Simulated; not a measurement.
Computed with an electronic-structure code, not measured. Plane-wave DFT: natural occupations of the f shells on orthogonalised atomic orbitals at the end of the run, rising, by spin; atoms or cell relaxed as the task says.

```
cell
1.0
     6.2974    2.0991   -4.9151
    -2.0991    6.2974    4.9151
     2.0991   -6.2974    4.9151
Gd Lu Ir Si
4 1 5 15
Direct
  0.3969 0.7980 0.5991
  0.5996 0.2022 0.4039
  0.0033 0.0048 0.0039
  0.7978 0.6024 0.2043
  0.1985 0.4006 0.7985
  0.3964 0.1460 0.9474
  0.6061 0.5448 0.7501
  0.0035 0.3522 0.3476
  0.8013 0.9435 0.5450
  0.1960 0.7454 0.1493
  0.0018 0.5813 0.5834
  0.1998 0.9883 0.3849
  0.5998 0.7854 0.9875
  0.3973 0.3819 0.1831
  0.7996 0.1888 0.7874
  0.2995 0.3353 0.4339
  0.4988 0.7341 0.2343
  0.8967 0.5304 0.8292
  0.6985 0.1327 0.0323
  0.1003 0.9324 0.6327
  0.0998 0.4320 0.1346
  0.3000 0.8319 0.9341
  0.6978 0.6318 0.5332
  0.5022 0.2357 0.7338
  0.9001 0.0346 0.3347
```

Starting moments (μB): Gd number 1 -7, Gd number 2 7, Gd number 3 7, Gd number 4 7; others 0.

| quantity | value |
| --- | --- |
| cell charge | 0 e |
| spin | collinear |
| scf start | atoms |
| lower state search | off |
| functional | PBE |
| wave cutoff | 420 eV |
| k mesh | 4, 4, 4 |
| k shift | 0, 0, 0 mesh steps |
| gaussian smearing | 0.05 eV |
| task | relax cell and atoms |

**Question.** How are the f shells occupied at the end?

**Answer.** 

```tsv
shell atom	shell element	shell spin	shell occupation 1 (e)	shell occupation 2 (e)	shell occupation 3 (e)	shell occupation 4 (e)	shell occupation 5 (e)	shell occupation 6 (e)	shell occupation 7 (e)
1	Gd	up	0.01	0.01	0.03	0.03	0.03	0.03	0.04
1	Gd	down	1	1	1	1	1	1	1
2	Gd	up	1	1	1	1	1	1	1
2	Gd	down	0.01	0.01	0.03	0.03	0.03	0.04	0.04
3	Gd	up	1	1	1	1	1	1	1
3	Gd	down	0.01	0.01	0.03	0.03	0.03	0.04	0.04
4	Gd	up	1	1	1	1	1	1	1
4	Gd	down	0.01	0.01	0.03	0.03	0.03	0.04	0.04
```

Caveats: Gd without a U keeps its half-filled shell, but its 4f levels lie too near the Fermi level; occupations loosely converged; open f or d shells may hold a state above the lowest.

Time and hardware: a run of the PBE cell relaxation behind this (25 atoms in its input) took 16 min (wall time) on 8 threads of Arm Neoverse V2, with a peak memory of 5.4 GiB. The command was `dft run input.yaml --threads 8 --pin off --max-ram 14336MiB --backend cpu --events-out ev --progress --plain --runs-dir out`. The host was shared with other jobs. The program was a development build.
